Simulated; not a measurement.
A starting guess for BaTe:

```
CELL_PARAMETERS angstrom
      0.00000     3.49300     3.49300
      3.49300     0.00000     3.49300
      3.49300     3.49300     0.00000
ATOMIC_POSITIONS crystal
  Ba 0.00000 0.00000 0.00000
  Te 0.50000 0.50000 0.50000
```

### Question
What pressure does PBEsol in a plane-wave PAW code find here?

### Answer
-0.6 GPa.

### Question
Cell and atoms are relaxed under the start's symmetry. What changes?

### Answer
The volume shrinks by 1.9 % and the energy changes by -1 meV/atom; space group Fm-3m. Structure at the end of this first relaxation, on a coarse k-mesh:
```
CELL_PARAMETERS angstrom
      0.00000     3.47095     3.47095
      3.47095     0.00000     3.47095
      3.47095     3.47095     0.00000
ATOMIC_POSITIONS crystal
  Ba 0.00000 0.00000 0.00000
  Te 0.50000 0.50000 0.50000
```

The PBEsol relaxation kept the symmetry of its start. Scalar-relativistic: spin–orbit coupling is off unless named, which matters more the heavier the elements.

Potentials: the later of the program's two PAW sets.
